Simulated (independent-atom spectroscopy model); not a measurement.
# Angle-resolved photoemission from 5.1 nm ZnO on SrTiO₃

Simulated: angle-resolved photoelectron peak ratio of a uniform film on a substrate, with effective attenuation lengths from TPP-2M inelastic mean free paths (nominal band gaps) corrected for elastic scattering by the single-scattering albedo, Dirac-Hartree-Slater cross sections, magic-angle geometry in the dipole approximation. Angles are from the surface normal. Film ZnO (5.15 g/cm³) on SrTiO₃ (5.12 g/cm³), photon energy 1253.6 eV, peaks Zn 2p3/2 (film) and Ti 2p3/2 (substrate).

Attenuation lengths: 0.568 nm for the film peak in the film, 1.41 nm for the substrate peak in the film and 1.37 nm in the substrate.

The ratio is R = R∞·[1 − exp(−d/(L_f cos θ))]/exp(−d/(L_s cos θ)), with L_f and L_s the first two lengths and R∞ = 3.339 the ratio of the bulk signals, which holds the third.

```
emission angle (°)  film/substrate ratio
                 0                   125
                10                   132
                20                   158
                30                   219
```
